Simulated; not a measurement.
Data:

MgS:
```
MgS
1.0
    0.00000     2.84874     2.84874
    2.84874     0.00000     2.84874
    2.84874     2.84874     0.00000
S Mg
1 1
Direct
  0.75000   0.75000   0.75000
  0.00000   0.00000   0.00000
```

This is the PBE-relaxed structure.

### Question
All from the unnamed program at the PBE level (PAW), unless another level is named. Predict the band gap.

### Answer
3.37 eV (direct).

### Question
Predict the hole effective mass, band 3 of 3 at the edge.

### Answer
0.33 along [100], 0.27 along [110], 0.26 along [111] (mₑ).

### Question
Give the formation energy from the elements (no fitted shifts).

### Answer
-1.43 eV/atom.

### Question
What about the weight of the valence-edge state by species (Voronoi cells)?

### Answer
S 87 %, Mg 13 %.

### Question
Next, the weight of the conduction-edge state by species (Voronoi cells)?

### Answer
Mg 59 %, S 41 %.

Space group F-43m (zinc blende). A made-up cell: these elements were put on the sites of a structure type; the Crystallography Open Database copy checked does not list it. COD files the formula under space group No. 225, so this cell is another polymorph or a model. Its standing as an ambient phase is unchecked. The cell was relaxed with PBE under the symmetry of its start; phonons on a q-mesh show no instability. The references are the lowest solids computed at this level, not always the standard phases.

Potentials: the later of the program's two PAW sets.
